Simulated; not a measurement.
The relaxed structure here is a generated cell of Cu: the first start was made by placing the elements on the sites of a structure type, and the end was not matched to a known phase here, so it may be hypothetical. Known forms of Cu include space group No. 225.

One stationary structure of Cu. Space group I4₁/amd (No. 141), AFLOW prototype A_tI4_141_a (A5, as in Sn). Level of theory: r2SCAN (plane waves to 500 eV, PAW, scalar-relativistic).

```cif
data_Cu2
_chemical_formula_sum 'Cu2'
_space_group_name_H-M_alt 'P 1'
_space_group_IT_number 1
_cell_length_a 3.45069
_cell_length_b 3.45069
_cell_length_c 3.45069
_cell_angle_alpha 97.010
_cell_angle_beta 97.010
_cell_angle_gamma 139.107
loop_
_space_group_symop_operation_xyz
  'x, y, z'
loop_
_atom_site_label
_atom_site_type_symbol
_atom_site_fract_x
_atom_site_fract_y
_atom_site_fract_z
_atom_site_occupancy
Cu1 Cu 0.75000 0.25000 0.50000 1
Cu2 Cu 0.00000 0.00000 0.00000 1
```

```json
{
 "volume_per_atom": "12.60 Å³",
 "density": "8.37 g/cm³",
 "band_gap": "zero (metallic)",
 "Density of states at the Fermi level": "about 0.26 states/eV/atom (0.05 eV Fermi–Dirac broadening, 22×22×22 k-mesh)",
 "shortest_distances": "Cu–Cu 2.36 Å",
 "k-mesh": "22×22×22"
}
```

No spin polarisation in the result.

The run could not lose the symmetry of its start: the end is stationary, and may be a saddle point rather than a minimum.

All atoms sit on sites fixed by symmetry, so only the cell could relax.
